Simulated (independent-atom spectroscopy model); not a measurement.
# Microprobe k-ratios of CoGe

Material: CoGe, density 8.429 g/cm³ (from a DFT-relaxed cell). Simulated microprobe data: single-scattering Monte Carlo (8000 tracks, Dirac elastic cross sections, Joy-Luo stopping), k-ratios against notional pure-element standards, absorption on the way out, no fluorescence or Coster-Kronig feeding. H to Be give no line.

Beam 25 keV at normal incidence, take-off angle 40°.

```
 line  mass share (%)  k-ratio  k / mass fraction  escaping fraction  mean depth (nm)
Co Kα            44.8    0.454               1.01               0.95              420
Ge Lα            55.2    0.227               0.41               0.20              520
```

Run: 1.2 s of CPU time on 1 thread of Intel(R) Xeon(R) Processor @ 2.60GHz (shared host), peak memory 0.87 GiB. The time includes the standards where they had not yet been cached.
